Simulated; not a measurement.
Cl in space group P6_3/mmc (No. 194; Cl on 4f) at seven volumes, the unnamed program at the HSE06 level (PAW), shape and atoms relaxed at each. One gap is withheld. The shape was relaxed only to stresses within 0.05 GPa, as large as most of the pressures, so these are too rough for an equation of state.

```tsv
V (Å³/atom)	P (GPa)	gap on the k-mesh (eV)
37.484	0.13	3.71
38.720	0.07	3.77
39.955	0.04	3.83
41.191	0.00	3.88
42.427	-0.04	?
43.663	-0.04	3.96
44.898	-0.05	4.01
```

**Question.** Fit the shown gaps with a parabola in y = ln(V/V₀), taking V₀ = 41.292 Å³/atom, and predict the withheld one.

**Answer.** A parabola in y = ln(V/V₀) gives E_g = 3.88 + (1.6)y + (-2)y² eV; at y = 0.0271 that is 3.92 eV. The run gave 3.92 eV.

The cell is a constructed one: a structure type filled with these elements; neither database checked (COD, Materials Project) lists it. It is not the usual solid phase (space group No. 64). The HSE06 relaxation kept the symmetry of its start; its stability against distortions is not shown here. The substance is a gas or liquid at ambient conditions. A crystal of weakly bound units computed without a dispersion correction: the cell and the soft elastic constants depend strongly on that.

Potentials: the later of the program's two PAW sets.
